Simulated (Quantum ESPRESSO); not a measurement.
Quadrupole interaction in SiO2

```xyz
6
Lattice="-2.4773 2.4773 3.6557 2.4773 -2.4773 3.6557 2.4773 2.4773 -3.6557" Properties=species:S:1:pos:R:3 pbc="T T T"
Si     0.0000     0.0000     0.0000
Si     0.0000     2.4773     1.8278
O      0.4796     1.2386     0.9139
O     -1.2386     1.9977     2.7418
O     -0.4796     3.7159     0.9139
O      1.2386     2.9568     2.7418
```
Geometry: a computed entry of the Materials Project; it was not checked against measured cells. It is SiO2 in I-42d; whether this form has been observed was not checked. Stability against distortions was not tested. Forces on the atoms reach 0.14 eV/Å at this level.

Computed: field gradients by PBE PAW (JTH datasets; density from pw.x of a modified build of Quantum ESPRESSO, gradients reconstructed from it by a script), 22.5 Ha, k-mesh 6×6×6 through Γ.

```
site                  site symmetry  Vzz (10²¹ V/m²)   η_Q  ∣C_Q∣ (MHz)
--------------------  -------------  ---------------  ----  -----------
Si (atoms 1, 2)                  -4        under 0.2     –            –
O (atoms 3, 4, 5, 6)              2             8.99  0.18   5.56 (¹⁷O)
```

Quadrupole moments taken as inputs (sizes, barn, from the tables of PySCF and pymatgen): ¹⁷O 0.0256.

Convention: |Vzz| is the largest principal value, η_Q = (Vxx − Vyy)/Vzz, |C_Q| = |eQVzz/h|. Cores are frozen. Against all-electron runs on small test molecules, this scheme's |Vzz| missed by −2 to +6 % on O.
